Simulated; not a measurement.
CaF₂:
```
CELL_PARAMETERS angstrom
      5.90404     0.00000     0.00000
      0.00000     3.56430     0.00000
      0.00000     0.00000     6.95259
ATOMIC_POSITIONS crystal
  Ca 0.25051 0.25000 0.89164
  Ca 0.74949 0.75000 0.10836
  Ca 0.24949 0.75000 0.39164
  Ca 0.75051 0.25000 0.60836
  F  0.48169 0.25000 0.16272
  F  0.51831 0.75000 0.83728
  F  0.01831 0.75000 0.66272
  F  0.98169 0.25000 0.33728
  F  0.64205 0.75000 0.42430
  F  0.35795 0.25000 0.57570
  F  0.85795 0.25000 0.92430
  F  0.14205 0.75000 0.07570
```

Relaxed with PBEsol. Special points in fractions of this cell's reciprocal vectors: Γ (0.000, 0.000, 0.000); X (0.500, 0.000, 0.000); S (0.500, 0.500, 0.000); Y (0.000, 0.500, 0.000); Z (0.000, 0.000, 0.500); U (0.500, 0.000, 0.500); R (0.500, 0.500, 0.500); T (0.000, 0.500, 0.500).

Question: List the band energies nearest the valence-band maximum at these points for plane-wave PAW PBEsol.

Answer: In eV from the valence-band maximum; about four levels below and three above (degenerate sets whole), none deeper than 8.9 eV; points with the same levels are listed once.

```
k                                below                above
-  -----------------------------------  -------------------
Γ               -0.29 -0.11 -0.08 0.00       7.71 7.99 8.50
X              -0.35 -0.35 -0.12 -0.12  8.55 8.55 8.94 8.94
S              -0.29 -0.29 -0.29 -0.29  9.13 9.13 9.13 9.13
Y              -0.35 -0.35 -0.25 -0.25  8.84 8.84 9.18 9.18
Z              -0.27 -0.27 -0.18 -0.18  8.53 8.53 8.61 8.61
U              -0.36 -0.36 -0.17 -0.17  8.80 8.80 9.00 9.00
R              -0.26 -0.26 -0.26 -0.26  9.14 9.14 9.14 9.14
T  -0.34 -0.34 -0.34 -0.34 -0.25 -0.25  8.81 8.81 9.04 9.04
```

Space group Pnma. The workflow started from a Materials Project entry (that database holds measured and hypothetical structures alike); the Crystallography Open Database copy checked does not list it. It is not the phase usual at ambient conditions (space group No. 225). Symmetry was held in the PBEsol relaxation; whether a distortion lowers the energy is not shown.

Potentials: the later of the program's two PAW sets.
